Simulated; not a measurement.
An input:

Input:
```yaml
crystal:
  lattice:
    - [2.7400001704, 0.0, 0.0]
    - [-1.3700000852, 2.372909754, 0.0]
    - [0.0, 0.0, 4.32646]
  atoms:
    - { symbol: Os, position: [0.3333333333, 0.6666666667, 0.75] }
    - { symbol: Os, position: [0.6666666667, 0.3333333333, 0.25] }
kpoints:
  mp_grid: { grid: [14, 14, 8] }
basis: { xc_grid: 2 }
hamiltonian:
  xc: pbesol
  pseudopotentials: { paw: { folder: ./paw }, kind: paw }
scf:
  occupations: { method: gaussian, width: 0.1 }
relax:
  f_tol: 0.02
  max_steps: 150
  cell: {}
output: { eigenvalues: true }
```

Problem. How many symmetry operations and irreducible k-points will the run report?

Solution. 24 operations, 120 of 1568 k-points.

Problem. With a cutoff of 420 eV, how many plane waves at Γ?

Solution. 561.

It took about 24 core-seconds (a rough figure) on shared server cores.

Space group P6_3/mmc (hcp (Mg type)). Symmetry was held in the PBEsol relaxation. No spin polarisation was allowed. Scalar-relativistic: spin–orbit coupling is off unless named, which matters more the heavier the elements.

Potentials: the earlier of the program's two PAW sets. The files were generated under PBE; for other functionals the program regenerates the frozen cores, and for LDA and PBEsol the local potential too.

The program is a plane-wave DFT code.
